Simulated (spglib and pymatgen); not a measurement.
# N2: a form to analyse

```
CELL_PARAMETERS angstrom
      4.16723     0.00000     0.00000
     -2.08361     3.60893     0.00000
      0.00000     0.00000     7.00600
ATOMIC_POSITIONS crystal
  N  0.33333 0.66667 0.32893
  N  0.66667 0.33333 0.67107
  N  0.66667 0.33333 0.82893
  N  0.33333 0.66667 0.17107
```

Q: Give it as an XYZ file.

A: 
```xyz
4
Lattice="4.1672 0.0000 0.0000 -2.0836 3.6089 0.0000 0.0000 0.0000 7.0060" Properties=species:S:1:pos:R:3 pbc="T T T"
N      0.0000     2.4060     2.3045
N      2.0836     1.2030     4.7015
N      2.0836     1.2030     5.8075
N      0.0000     2.4060     1.1985
```

Structure: Materials Project mp-672233, relaxed with DFT. Worked out with spglib and pymatgen to 0.01 Å.
